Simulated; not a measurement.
# Cs4LiPb4O6: Coordination and ¹³³Cs quadrupole coupling

Cell: a computed structure from the Materials Project (it need not be an observed phase).

Space group C2 (No. 5); a = 13.1467, b = 9.2922, c = 8.8839 Å, β = 129.81°.

| site | Wyckoff | site symmetry | x | y | z |
| --- | --- | --- | --- | --- | --- |
| Cs1 | 4c | 1 | 0.7118 | 0.2531 | 0.7027 |
| Cs2 | 4c | 1 | 0.7399 | 0.7817 | 0.7427 |
| Li | 2a | 2 | 0.5000 | 0.7093 | 0.0000 |
| Pb6 | 4c | 1 | 0.9724 | 0.0232 | 0.7194 |
| Pb7 | 4c | 1 | 0.5312 | 0.9992 | 0.2788 |
| O10 | 4c | 1 | 0.4882 | 0.7630 | 0.7841 |
| O12 | 2a | 2 | 0.5000 | 0.5029 | 0.0000 |
| O13 | 2b | 2 | 0.5000 | 0.0024 | 0.5000 |
| O14 | 4c | 1 | 0.7516 | 0.0100 | 0.4960 |

One atom of each set is listed; the run and its k-mesh use a cell of 15 atoms with edges of 8.05, 8.05, 8.88 Å.

All values are calculated (DFT, r2SCAN, plane waves and PAW, scalar-relativistic, 500 eV cutoff, Γ-centred 5×5×5 k-points, Fermi–Dirac smearing 0.05 eV), not measured.

Q(¹³³Cs) = -3.430 mb.

Q: Order the Cs environments from the weakest to the strongest quadrupole coupling.
A. Cs1: 1 Li at 2.95 Å, 6 O at 3.16–3.73 Å; also 1 Pb at 3.73 Å
B. Cs2: 6 O at 3.12–3.60 Å

A: B (0.350 MHz, η = 0.12), A (0.746 MHz, η = 0.85).

The largest force is 0.5 eV/Å, so the atoms aren't at the calculated equilibrium and relaxing them would move these values. With no gap above 0.1 eV, as in a metal, the gradients can converge slowly in k. Without spin–orbit coupling (the program notes it for Cs) the gradients can shift by some per cent, and by up to a factor of two, as the program warns.

Time and hardware: the run behind this (15 atoms in its input) took 8.9 min (wall time) on one thread of Arm Neoverse V2, with a peak memory of 2.1 GiB. The command was `dft run input.yaml --threads 1 --pin off --max-ram 3072MiB --backend cpu --events-out ev --progress --plain --runs-dir out`. The host was shared, so the time is rough. The program was a development build.
